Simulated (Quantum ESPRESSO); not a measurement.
YF3, space group P-3c1 (No. 165):

```xyz
24
Lattice="6.7593 0.0000 0.0000 -3.3797 5.8538 0.0000 0.0000 0.0000 6.9443" Properties=species:S:1:pos:R:3 pbc="T T T"
Y      4.4241     0.0000     5.2082
Y      2.3353     0.0000     1.7361
Y     -2.2120     3.8313     5.2082
Y     -1.1676     2.0224     1.7361
Y      1.1676     2.0224     5.2082
Y      2.2120     3.8313     1.7361
F     -1.0795     5.4625     6.3966
F      4.4591     0.3913     0.5478
F     -0.8113     2.1877     6.3966
F      4.1909     3.6661     0.5478
F      1.8907     4.0574     6.3966
F      1.4889     1.7964     0.5478
F      5.2704     1.7964     4.0199
F     -1.8907     4.0574     2.9244
F      2.3002     0.3913     4.0199
F      1.0795     5.4625     2.9244
F      2.5684     3.6661     4.0199
F      0.8113     2.1877     2.9244
F      3.3797     1.9513     5.6804
F      0.0000     3.9025     1.2639
F      0.0000     3.9025     4.7361
F      3.3797     1.9513     2.2082
F      0.0000     0.0000     5.2082
F      0.0000     0.0000     1.7361
```
The geometry is a computed Materials Project entry, not a measured one. It is YF3 in P-3c1; whether this form has been observed was not checked. Stability against distortions was not tested. The run has no spin polarisation.

```csv
site,Wyckoff letter,site symmetry
Y,f,2
F1,g,1
F2,d,3
F3,a,32
```

Cores are frozen. Against all-electron runs on small test molecules, this scheme's |Vzz| missed by −6 to +4 % (−29 % in KF) on F. Y had no test against all-electron runs. Where η passes 0.9 the sign of Vzz means little.

**Question.** Where does symmetry force the field gradient to vanish or to be axial, and what does the PAW reconstruction of the field gradient on a scalar-relativistic PBE ground state (a modified build of Quantum ESPRESSO, JTH datasets) give?

**Answer.** 
| site | by symmetry | Vzz (a.u.) | η_Q |
|---|---|---|---|
| Y | η is free | -0.321 | 0.92 |
| F1 | η is free | -0.380 | 0.42 |
| F2 | axial, η = 0 (an axis of order 3 or more) | -0.568 | 0.00 |
| F3 | axial, η = 0 (an axis of order 3 or more) | -0.428 | 0.00 |
